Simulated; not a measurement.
SiS$_{2}$ in space group Ibam (No. 72; S on 8j, Si on 4a) at seven volumes, LDA in a plane-wave PAW code, shape and atoms relaxed at each. One row is withheld.

```tsv
V (Å³/atom)	P (GPa)
20.765	1.80
21.450	1.00
22.134	0.42
22.819	0.00
23.504	-0.30
24.188	?
24.873	-0.58
```

Question: Fit the shown pressures and predict the withheld one.

Answer: Third-order Birch–Murnaghan: P = (3/2)B₀(x^(7/2) − x^(5/2))[1 + (3/4)(B′ − 4)(x − 1)] with x = (V₀/V)^(2/3). Least squares on the six rows gives V₀ = 22.812 Å³/atom, B₀ = 11.65 GPa, B′ = 11.45. At V = 24.188, x = 0.9617 and P = -0.48 GPa. The run itself gave -0.47 GPa.

The cell was relaxed with LDA under the symmetry of its start. A crystal of weakly bound chains computed without a dispersion correction: the cell and the soft elastic constants depend strongly on that.

Potentials: the later of the program's two PAW sets.
